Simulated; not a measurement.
TiS2 (CdI2 type), relaxed with LDA (plane waves, PAW): a = b = 3.315 Å, c = 5.446 Å, α = β = 90.00°, γ = 120.00°.

ΔH_f (eV/atom): -1.40

The same phase is relaxed and computed with PBE in the same code. What are the cell and these values now?

a = b = 3.416 Å, c = 6.583 Å, α = β = 90.00°, γ = 120.00°.

- ΔH_f (eV/atom): -1.30

Relaxed far from the usual cell of the phase: TiS2, CdI2 type with PBE. Weakly bound layers, chains or molecules computed without a dispersion correction, so cells and soft constants are ill determined: TiS2, CdI2 type with LDA; TiS2, CdI2 type with PBE. All cells were relaxed under the symmetry of their starts (and spin orders); stability against distortions was not tested throughout. Rows with no word on spin ran without spin polarisation.

Potentials: the later of the program's two PAW sets.

The program is a plane-wave DFT code.

Formation energies count from the lowest solids of the elements computed at the same level, not from gases.
